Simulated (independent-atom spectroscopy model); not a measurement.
X-ray reflectivity of TiN / MgF₂ / BaTiO₃ / B₄C / Si

Model calculation of the specular X-ray reflectivity by Parratt recursion with Névot-Croce roughness and Henke factors; no beam divergence or background; θ is the grazing angle of incidence, not 2θ. Photon energy 6930.3 eV; layers from the top.

```
 layer  density (g/cm³)  thickness (nm)  roughness of its top (nm)
   TiN             4.91            11.4                       0.27
  MgF₂             2.79             1.8                       0.55
BaTiO₃             5.92            3.93                        0.6
   B₄C             2.43            7.03                        0.7
    Si             2.33       substrate                       0.68
```

| θ (°) | log₁₀ R |
| --- | --- |
| 0.1 | -0.02 |
| 0.15 | -0.03 |
| 0.2 | -0.05 |
| 0.25 | -0.07 |
| 0.3 | -0.13 |
| 0.35 | -0.27 |
| 0.4 | -0.66 |
| 0.45 | -1.44 |
| 0.5 | -1.40 |
| 0.55 | -1.37 |
| 0.6 | -1.67 |
| 0.65 | -2.51 |
| 0.7 | -2.96 |
| 0.75 | -2.13 |
| 0.8 | -1.95 |
| 0.85 | -2.03 |
| 0.9 | -2.33 |
| 0.95 | -2.98 |
| 1 | -5.45 |
| 1.05 | -3.14 |
| 1.1 | -2.81 |
| 1.15 | -2.78 |
| 1.2 | -2.93 |
| 1.25 | -3.20 |
| 1.3 | -3.49 |
| 1.35 | -3.71 |
| 1.4 | -3.92 |
| 1.45 | -4.06 |
| 1.5 | -3.92 |
| 1.55 | -3.68 |
| 1.6 | -3.54 |
| 1.65 | -3.54 |
| 1.7 | -3.68 |
| 1.75 | -4.04 |
| 1.8 | -4.75 |
| 1.85 | -4.79 |
| 1.9 | -4.21 |
| 1.95 | -4.00 |
| 2 | -3.99 |
| 2.05 | -4.13 |
| 2.1 | -4.40 |
| 2.15 | -4.71 |
| 2.2 | -4.81 |
| 2.25 | -4.70 |
| 2.3 | -4.63 |
| 2.35 | -4.64 |
| 2.4 | -4.70 |
| 2.45 | -4.76 |
| 2.5 | -4.80 |
| 2.55 | -4.85 |
| 2.6 | -4.93 |
| 2.65 | -5.04 |
| 2.7 | -5.12 |
| 2.75 | -5.12 |
| 2.8 | -5.11 |
| 2.85 | -5.12 |
| 2.9 | -5.17 |
| 2.95 | -5.24 |
| 3 | -5.31 |
| 3.05 | -5.34 |

The reflectivity stays below one half from 0.4° on. Away from its ends the grid shows 6 minima deeper than 0.02 in log₁₀ R, and log₁₀ R is -5.3 at 3.05°.
